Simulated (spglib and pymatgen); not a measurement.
EuPb$_{3}$ is taken in the cubic space group Pm-3m (No. 221), the Cu3Au type structure, Pearson symbol cP4. Cell: a = 4.9375 Å, b = 4.9375 Å, c = 4.9375 Å, α = 90.00°, β = 90.00°, γ = 90.00°. Eu on 1a is coordinated by 12 Pb at 3.491 Å and 6 Eu at 4.937 Å. Pb on 3c is surrounded by 8 Pb at 3.491 Å and 4 Eu at 3.491 Å (cuboctahedral). (Neighbours: up to the widest gap in distance over summed covalent radii, below 1.35, at either atom.)

Problem. Which lines does a powder of this crystal give with Mo Kα radiation (λ = 0.71073 Å)?

Solution. Simulated powder pattern, Mo Kα, λ = 0.71073 Å (kinematic, ideal powder, no thermal factors, no anomalous dispersion; the 30 strongest lines at most, above 1 %, up to 2θ = 45°):

```csv
2θ (°),d (Å),I/Imax (%),hkl
8.25,4.937,1.2,(100)
11.68,3.491,1.1,(110)
14.32,2.851,100,(111)
16.55,2.469,52,(200)
23.49,1.746,41,(220)
27.62,1.489,52,(311)
28.87,1.425,15,(222)
33.46,1.234,7.3,(400)
36.57,1.133,22,(331)
37.55,1.104,20,(420)
41.29,1.008,15,(422)
43.92,0.950,16,(511)+(333)
```

The structure is the DFT-relaxed one (GGA, GGA+U or r2SCAN) of Materials Project entry mp-20309. (spglib and pymatgen; tolerance 0.01 Å.)
